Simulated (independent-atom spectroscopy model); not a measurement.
Model calculation of the refractive index n = 1 − δ + i β from Henke atomic scattering factors, independent atoms; the tables cover 30 eV to 30 keV.

The intended calculation: ZrCoH₃, density 6.393 g/cm³, photon energy 4510.8 eV.

Question: This was typed. What does the program do?

```yaml
formula: Zr3CoH
density: 6.393   # g/cm3
photon_energy: 4510.8   # eV
```

Answer: It runs and returns δ = 5.763e-05, β = 7.647e-06. The atom counts were typed in reverse order, Zr₃CoH for ZrCoH₃. The sound input gives δ = 5.904e-05 and β = 6.246e-06.
